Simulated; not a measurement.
## BAs: what symmetry allows forces and stress to be

```
CELL_PARAMETERS angstrom
3.33183 0.00000 0.00000
-1.66592 2.88545 0.00000
0.00000 0.00000 5.17520
ATOMIC_POSITIONS crystal
B 0.33333 0.66667 0.40974
B 0.66667 0.33333 0.87476
As 0.33333 0.66667 0.00525
As 0.66667 0.33333 0.46024
```

Level of theory: DFT PBE, scalar-relativistic, plane waves, PAW.

Settings: cutoff 420 eV, Γ-centred mesh 9×9×6 on the computed 4-atom cell, Gaussian smearing of 0.02 eV; no spin polarisation.

This distorted cell has space group P3m1, with 6 operations.

Question: Without a calculation: in which directions can each atom feel a force?

Answer: A force must be left unchanged by every operation that keeps its atom in place, so it lies in the space that those operations leave fixed. Atoms that the group maps onto each other feel forces of one size.
| atom | site symmetry | operations at the site | equivalent to atom | allowed force (Cartesian) |
| --- | --- | --- | --- | --- |
| B1 | 3m. | 6 | 1 | along (0.00, 0.00, 1.00) |
| B2 | 3m. | 6 | 2 | along (0.00, 0.00, 1.00) |
| As3 | 3m. | 6 | 3 | along (0.00, 0.00, 1.00) |
| As4 | 3m. | 6 | 4 | along (0.00, 0.00, 1.00) |

That leaves 4 independent force components of 12, tied by 1 condition that the forces sum to zero, so 3 remain. A relaxation in this cell that keeps the symmetry moves the atoms in these directions alone.

Question: And the stress tensor?

Answer: It must be invariant under the point group, which leaves 2 independent components: yz, xz, xy vanish; xx = yy.

Question: Do the computed values obey this?

Answer: Yes. Forces (eV/Å):
```
B1   0.000  0.000 -2.966
B2   0.000  0.000 -0.430
As3  0.000  0.000 -1.135
As4  0.000  0.000  4.532
```

Stress (GPa, compression positive, xx yy zz yz xz xy): 16.40 16.40 24.61 0.00 0.00 0.00. The program imposes the same operations on density, forces and stress, so this confirms the analysis and is no independent test of the calculation.

The smearing is narrow for a metal on this mesh.

This wurtzite form isn't the usual stable structure of the compound.

Timing: the PBE single point behind this (4 atoms in its input) took 9.3 s (wall time) on one thread (processor not recorded). Command: `dft run input.yaml --threads 1 --pin off --max-ram 1331MiB --backend cpu --events-out ev --progress --plain --runs-dir out`. The program was a development build.
